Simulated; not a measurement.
Ga3Ni2:
```yaml
crystal:
  lattice:
    - [4.07699, 0.00000, 0.00000]
    - [-2.03849, 3.53077, 0.00000]
    - [0.00000, 0.00000, 4.91708]
  atoms:
    - { symbol: Ga, position: [0.66667, 0.33333, 0.36025] }
    - { symbol: Ga, position: [0.33333, 0.66667, 0.63975] }
    - { symbol: Ga, position: [0.00000, 0.00000, 0.00000] }
    - { symbol: Ni, position: [0.66667, 0.33333, 0.85870] }
    - { symbol: Ni, position: [0.33333, 0.66667, 0.14130] }
```

Relaxed with PBE.

Which orbitals make up the states near the Fermi level in plane-wave PAW PBE?

Within 0.5 eV of the Fermi level: Ni 3d 48 %, Ga 4p 38 %, Ga 4s 8 %. Projections are on Löwdin-orthogonalised atomic valence shells; empty p or d shells of many metals are not among them.

Tabulate the density of states.

States/eV per cell of 5 atoms, in 0.25 eV bins, energy from the Fermi level.

```csv
E (eV),total,Ni 3d,Ga 4p,Ga 4s
-7.85,1.01,0.03,0.37,0.51
-7.60,1.13,0.05,0.39,0.60
-7.35,1.41,0.07,0.44,0.80
-7.10,1.43,0.10,0.43,0.81
-6.85,1.25,0.11,0.38,0.70
-6.60,1.09,0.11,0.35,0.56
-6.35,1.27,0.16,0.42,0.64
-6.10,1.23,0.20,0.39,0.60
-5.85,1.20,0.24,0.37,0.54
-5.60,1.33,0.31,0.45,0.51
-5.35,1.62,0.44,0.54,0.55
-5.10,1.43,0.41,0.52,0.41
-4.85,1.24,0.36,0.51,0.28
-4.60,1.22,0.36,0.53,0.23
-4.35,1.30,0.41,0.58,0.19
-4.10,1.54,0.52,0.71,0.18
-3.85,2.06,0.81,0.92,0.18
-3.60,3.83,2.08,1.35,0.20
-3.35,5.25,3.23,1.65,0.16
-3.10,3.49,2.22,1.07,0.10
-2.85,6.15,4.52,1.37,0.11
-2.60,5.62,4.65,0.82,0.04
-2.35,9.97,8.33,1.31,0.12
-2.10,7.99,6.69,1.12,0.06
-1.85,6.84,6.01,0.68,0.04
-1.60,15.81,14.76,0.76,0.06
-1.35,5.45,4.71,0.52,0.04
-1.10,4.48,3.35,0.84,0.10
-0.85,4.52,3.02,1.15,0.17
-0.60,2.59,1.52,0.80,0.14
-0.35,1.82,0.93,0.65,0.13
-0.10,1.46,0.70,0.55,0.12
0.15,1.39,0.66,0.54,0.12
0.40,1.27,0.54,0.53,0.13
0.65,1.14,0.43,0.51,0.14
0.90,1.12,0.38,0.51,0.17
1.15,1.76,0.58,0.70,0.39
1.40,2.40,0.71,0.98,0.55
1.65,1.43,0.37,0.59,0.36
1.90,1.51,0.35,0.61,0.41
2.15,1.93,0.41,0.84,0.51
2.40,1.98,0.36,0.90,0.52
2.65,1.65,0.27,0.75,0.44
2.90,1.72,0.26,0.79,0.46
3.15,1.88,0.25,0.89,0.46
3.40,1.98,0.23,0.93,0.42
3.65,1.90,0.20,0.92,0.38
3.90,2.06,0.19,0.99,0.36
4.15,1.94,0.17,0.96,0.31
4.40,1.97,0.15,0.95,0.29
4.65,2.00,0.14,0.99,0.28
```

Space group P-3m1 (La2O3 or Ni2Al3 type). The workflow started from a Materials Project entry (that database holds measured and hypothetical structures alike); the Crystallography Open Database files this formula in space group No. 164, but the cells were not matched. Whether it is the stable phase at ambient conditions was not checked. The PBE relaxation kept the symmetry of its start; whether a distortion lowers the energy is not shown. The run is not spin-polarised. Scalar-relativistic: spin–orbit coupling is off unless named, which matters more the heavier the elements.

Potentials: the later of the program's two PAW sets.
